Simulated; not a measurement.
Task: Each is relaxed and computed with r²SCAN (plane waves, PAW). Which is the only metal?
A) SiC, rock salt
B) SrO, rock salt
C) SiCO4, I-4 (Si on 2a, C on 2c, O on 8g)
D) SiGeC2, P-4m2 (Si on 1a, C on 2g, Ge on 1c)

Result: A, SiC, rock salt. SiC: metal; SiGeC2: gap 1.80 eV (indirect); SiCO4: gap 7.90 eV (indirect); SrO: gap 3.80 eV (indirect). Typed or built starts, not in the databases checked: SiGeC2, P-4m2 (Si on 1a, C on 2g, Ge on 1c); SiCO4, I-4 (Si on 2a, C on 2c, O on 8g). Not the usual ambient phase: SiC, rock salt. All cells were relaxed under the symmetry of their starts (and spin orders); stability against distortions was not tested throughout. Scalar-relativistic: spin–orbit coupling is off unless named, which matters more the heavier the elements.

Potentials: the earlier of the program's two PAW sets. The files were generated under PBE; for other functionals the program regenerates the frozen cores, and for LDA and PBEsol the local potential too.
